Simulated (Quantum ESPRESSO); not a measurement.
```cif
data_OZn
_chemical_formula_sum 'O1 Zn1'
_space_group_name_H-M_alt 'P 1'
_space_group_IT_number 1
_cell_length_a 3.22335
_cell_length_b 3.22335
_cell_length_c 3.22335
_cell_angle_alpha 60.000
_cell_angle_beta 60.000
_cell_angle_gamma 60.000
loop_
_space_group_symop_operation_xyz
  'x, y, z'
loop_
_atom_site_label
_atom_site_type_symbol
_atom_site_fract_x
_atom_site_fract_y
_atom_site_fract_z
_atom_site_occupancy
O1 O 0.25000 0.25000 0.25000 1
Zn1 Zn 0.00000 0.00000 0.00000 1
```

The geometry is that of Materials Project entry mp-1986, symmetrised and not relaxed again.

Question: What does norm-conserving PBE (Quantum ESPRESSO, 84 Ry, scalar-relativistic) give for the electronic structure near the Fermi level?

Answer: The PBE gap is direct, 0.76 eV at Γ. 

This is not the ordinary phase of the substance.
